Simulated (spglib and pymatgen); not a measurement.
**RbCdF₃ structure problem**

```
RbCdF3
1.0
    4.42498     0.00000     0.00000
    0.00000     4.42498     0.00000
    0.00000     0.00000     4.42498
Rb Cd F
1 1 3
Direct
  0.00000   0.00000   0.00000
  0.50000   0.50000   0.50000
  0.00000   0.50000   0.50000
  0.50000   0.00000   0.50000
  0.50000   0.50000   0.00000
```

Question: Give the reciprocal lattice vectors (with 2π) and the volume of the Brillouin zone.

Answer: rows in 1/Å:
```
1.4199  0.0000  0.0000
0.0000  1.4199  0.0000
0.0000  0.0000  1.4199
```

Zone volume 2.863 Å⁻³.

Question: How many irreducible k-points remain of a Γ-centred 8×8×8 mesh, with time reversal?

Answer: 35 of 512.

Question: Which high-symmetry points and path would a band plot use?

Answer: This is not unique; one that fits is the path of Hinuma et al. (seekpath, lattice type cP2): Γ–X, X–M, M–Γ, Γ–R, R–X, R–M.

```json
[
 {"point": "Γ", "k1": "0.0000", "k2": "0.0000", "k3": "0.0000"},
 {"point": "X", "k1": "0.0000", "k2": "0.5000", "k3": "0.0000"},
 {"point": "M", "k1": "0.5000", "k2": "0.5000", "k3": "0.0000"},
 {"point": "R", "k1": "0.5000", "k2": "0.5000", "k3": "0.5000"}
]
```

Coordinates from mp-6951 of the Materials Project (computed, not measured). Analysis: spglib and pymatgen, 0.01 Å.
